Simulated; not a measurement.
**Data sheet: Co (DFT)**

Co:
```cif
data_Co
_chemical_formula_sum 'Co1'
_space_group_name_H-M_alt 'P 1'
_space_group_IT_number 1
_cell_length_a 2.32708
_cell_length_b 2.32708
_cell_length_c 2.32708
_cell_angle_alpha 90.000
_cell_angle_beta 90.000
_cell_angle_gamma 90.000
loop_
_space_group_symop_operation_xyz
  'x, y, z'
loop_
_atom_site_label
_atom_site_type_symbol
_atom_site_fract_x
_atom_site_fract_y
_atom_site_fract_z
_atom_site_occupancy
Co1 Co 0.00000 0.00000 0.00000 1
```
Starting moments (μB, in the order of the atoms Co): 2.1.

Space group Pm-3m (No. 221), simple cubic; conventional cell a = 2.327 Å, b = 2.327 Å, c = 2.327 Å, α = 90.00°, β = 90.00°, γ = 90.00°.

Method: the unnamed program at the r²SCAN level (PAW). Structure relaxed to zero pressure with the same functional. Other levels are named where they apply.

### Cell and energy

Volume per atom: 12.60 Å³
Density: 7.77 g/cm³

### Electronic structure

- Electronic character = metallic (no gap)
- Density of states at the Fermi level = 1.0 states/eV per atom (mean over ±0.08 eV)

### Magnetism

Magnetic order: ferromagnetic
Net moment: 2.04 μB per atom

### Mechanics

- Bulk modulus (Birch–Murnaghan fit): 1560 kbar
- Pressure derivative B′: 4.8
- Elastic constants (relaxed ions, GPa): C11 = 383, C12 = 41.7, C44 = -57.5
- Mechanical stability: unstable (C has a negative eigenvalue)

The cell is a constructed one: a structure type filled with these elements; neither database checked (COD, Materials Project) lists it. It is not the phase usual at ambient conditions (space group No. 194). The r²SCAN relaxation kept the symmetry of its start. The final state is ferromagnetic, chosen from 3 collinear starts compared on coarse meshes (ties went to the first, and starts can fall back to one state), not a proven ground state. Other orbital occupations within this spin state were not tried. For itinerant 3d metals, meta-GGAs of the SCAN family and hybrids are commonly reported to give too large moments. As this level gives no gap, shear constants depend on the k-mesh and smearing (Fermi–Dirac, 0.1 eV here).

Potentials: the later of the program's two PAW sets.
